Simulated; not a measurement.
NaNbO3:
Space group Pnma (No. 62); a = 5.4697 Å, b = 7.6806 Å, c = 5.3815 Å, α = β = γ = 90.00°

```
atom  site  symmetry       x       y       z
----  ----  --------  ------  ------  ------
Na      4c       .m.  0.0318  0.7500  0.4937
Nb      4a        -1  0.0000  0.0000  0.0000
O       4c       .m.  0.0176  0.2500  0.0771
O       8d         1  0.2093  0.0398  0.7079
```

Relaxed with LDA (plane waves, PAW). Indices refer to the conventional cell of Pnma, a = 5.4697 Å, b = 7.6806 Å, c = 5.3815 Å, α = 90.00°, β = 90.00°, γ = 90.00°.

Simulate the powder diffraction pattern (Mo Kα, λ = 0.71073 Å; lines above 1 %) up to 2θ = 45°.

Simulated powder pattern, Mo Kα, λ = 0.71073 Å (kinematic, ideal powder, no thermal factors, no anomalous dispersion; the 30 strongest lines at most, above 1 %, up to 2θ = 45°):

```tsv
2θ (°)	d (Å)	I/Imax (%)	hkl
10.62	3.840	40	(020)
10.63	3.836	81	(101)
14.93	2.735	27	(200)
15.05	2.714	100	(121)
15.18	2.691	23	(002)
21.33	1.920	21	(040)
21.35	1.918	40	(202)
23.75	1.727	12	(301)
23.89	1.717	18	(141)
23.90	1.716	19	(222)
24.07	1.705	8.1	(103)
26.08	1.575	23	(321)
26.14	1.571	14	(240)
26.28	1.563	13	(042)
26.37	1.558	29	(123)
30.13	1.367	6.0	(400)
30.36	1.357	22	(242)
30.63	1.345	4.8	(004)
32.13	1.284	8.5	(341)
32.37	1.275	6.3	(143)
33.90	1.219	5.0	(402)
34.03	1.214	9.9	(161)
34.06	1.213	9.1	(323)
37.21	1.114	5.2	(440)
40.26	1.033	4.5	(521)
40.40	1.029	6.0	(442)
40.43	1.028	5.3	(361)
40.63	1.024	6.4	(163)
40.70	1.022	5.4	(244)
40.85	1.018	6.8	(125)+(270)
```

The LDA relaxation kept the symmetry of its start. At this level the phase is dynamically unstable (imaginary phonons). No spin polarisation was allowed.

Potentials: the later of the program's two PAW sets.
